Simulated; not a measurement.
LaAlO3:
```yaml
crystal:
  lattice:
    - [3.77152, 0.00000, 0.00000]
    - [0.00000, 3.77152, 0.00000]
    - [0.00000, 0.00000, 3.77152]
  atoms:
    - { symbol: La, position: [0.50000, 0.50000, 0.50000] }
    - { symbol: Al, position: [0.00000, 0.00000, 0.00000] }
    - { symbol: O, position: [0.00000, 0.50000, 0.00000] }
    - { symbol: O, position: [0.50000, 0.00000, 0.00000] }
    - { symbol: O, position: [0.00000, 0.00000, 0.50000] }
```

Relaxed with PBEsol. Special points in fractions of this cell's reciprocal vectors: Γ (0.000, 0.000, 0.000); X (0.000, 0.500, 0.000); M (0.500, 0.500, 0.000); R (0.500, 0.500, 0.500).

Task: List the band energies nearest the valence-band maximum at these points for DFT-PBEsol with PAW potentials.

Result: In eV from the valence-band maximum; about four levels below and three above (degenerate sets whole), none deeper than 8.9 eV; points with the same levels are listed once.

| k | below | above |
|---|---|---|
| Γ | -1.48 -1.48 -1.48 -0.09 -0.09 -0.09 | 3.45 3.45 4.69 |
| X | -1.68 -1.68 -1.09 -1.09 | 4.37 4.51 4.71 |
| M | -1.49 -1.30 -1.30 -0.02 | 4.39 4.39 4.70 |
| R | -1.46 -1.46 0.00 0.00 0.00 | 4.55 4.55 4.55 |

Space group Pm-3m (cubic perovskite). This is a known high-temperature phase of the composition, computed here at zero pressure and temperature. Symmetry was held in the PBEsol relaxation. At this level the phase is dynamically unstable (imaginary phonons). Scalar-relativistic: spin–orbit coupling is off unless named, which matters more the heavier the elements.

Potentials: the earlier of the program's two PAW sets. The files were generated under PBE; for other functionals the program regenerates the frozen cores, and for LDA and PBEsol the local potential too.
